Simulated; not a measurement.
TaP4Si2:
```yaml
crystal:
  lattice:
    - [3.54033, 0.00000, 0.00000]
    - [-1.77016, 3.06601, 0.00000]
    - [0.00000, 0.00000, 45.00000]
  atoms:
    - { symbol: P, position: [0.33333, 0.66667, 0.39553] }
    - { symbol: Si, position: [0.66667, 0.33333, 0.41754] }
    - { symbol: P, position: [0.66667, 0.33333, 0.46725] }
    - { symbol: Ta, position: [0.00000, 0.00000, 0.50000] }
    - { symbol: P, position: [0.66667, 0.33333, 0.53275] }
    - { symbol: Si, position: [0.66667, 0.33333, 0.58246] }
    - { symbol: P, position: [0.33333, 0.66667, 0.60447] }
```
Free-standing layer in the xy plane with vacuum along z and no interaction between images.

Relaxed with PBE. Special points in fractions of this cell's reciprocal vectors: Γ (0.000, 0.000, 0.000); M (0.500, 0.000, 0.000); K (0.333, 0.333, 0.000).

Task: List the band energies nearest the Fermi level at these points for DFT-PBE with PAW potentials.

Result: In eV from the Fermi level; about four levels below and three above (degenerate sets whole), none deeper than 8.9 eV; points with the same levels are listed once.

| k | below | above |
|---|---|---|
| Γ | -1.19 -1.19 -1.06 -0.59 -0.59 | 0.35 2.69 2.74 |
| M | -1.97 -1.10 -0.53 -0.46 | 1.34 1.44 1.91 |
| K | -3.12 -1.87 -1.66 -1.56 | 1.01 1.60 2.03 |

Space group P-6m2 (MA2Z4 (prismatic core, outer Z over the empty site)-type). The layer was typed in or built on a layer type; whether it exists free-standing was not checked. The cell was relaxed with PBE under the symmetry of its start; its stability against distortions is not shown here. The workflow began spin-polarised and lost its moments. The cell computed holds one magnetic atom, so no antiferromagnetic order was within reach. Scalar-relativistic: spin–orbit coupling is off unless named, which matters more the heavier the elements.

Potentials: the later of the program's two PAW sets.
